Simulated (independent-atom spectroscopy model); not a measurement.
X-ray fluorescence of K₂NaCuF₆

Material: K₂NaCuF₆, density 3.156 g/cm³ (from a DFT-relaxed cell). Calculated with the Sherman equation for a thick sample under monochromatic light: primary fluorescence only, ideal detector. Only a fixed set of main lines is modelled (Kα, Kβ; from Sc Lℓ, Lη, Lα, Lβ1-4,6,15, Lγ1-3; from Gd Mα and Mβ, which are rough), and Siegbahn partners within 80 eV are merged at their weighted mean. Lines under 1 keV or 0.3 % are left out.

Input settings:

```yaml
task: "xrf"
elements: ["K", "Na", "Cu", "F"]
counts: [2, 1, 1, 6]
density: 3.156   # g/cm^3
photon_energy: 12.0   # keV
incidence_angle: 60   # deg
take_off_angle: 40   # deg
```

Conditions: 12 keV photons, incidence 60°, take-off 40° from the surface.

```
energy (keV)  assignment  relative intensity  depth (μm)
       3.313     K Kα1,2                 4.1         6.1
       3.590     K Kβ1,3                0.58         7.4
       8.041    Cu Kα1,2               100.0          21
       8.905    Cu Kβ1,3                15.9          25
```

The depth is the 1/e sampling depth of each line in this geometry.

No peak is listed for Na, F: its lines are not excited, lie outside the range or fall under the cut.
